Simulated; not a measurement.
CoC6 (Amm2), relaxed and computed with several functionals (plane waves, PAW).

```csv
functional,a (Å),c (Å),V (Å³/atom),ΔH_f (eV/atom),"spin order, net moment (μB/atom)"
PBE,3.541,4.356,8.27,0.43,ferromagnetic; net 0.15
r²SCAN,3.527,4.335,8.16,0.43,ferromagnetic; net 0.16
PBEsol,3.447,4.340,7.99,0.39,ferromagnetic; net 0.14
```

Spin orders computed, not proven ground states: CoC6, Amm2 (Pearson symbol oS14) with PBE ferromagnetic; CoC6, Amm2 (Pearson symbol oS14) with r²SCAN ferromagnetic; CoC6, Amm2 (Pearson symbol oS14) with PBEsol ferromagnetic. Typed or built starts, not in the databases checked: CoC6, Amm2 (Pearson symbol oS14). All cells were relaxed under the symmetry of their starts (and spin orders); stability against distortions was not tested throughout.

Potentials: the earlier of the program's two PAW sets. The files were generated under PBE; for other functionals the program regenerates the frozen cores, and for LDA and PBEsol the local potential too.

The program is a plane-wave DFT code.

Formation energies count from the lowest solids of the elements computed at the same level, not from gases.
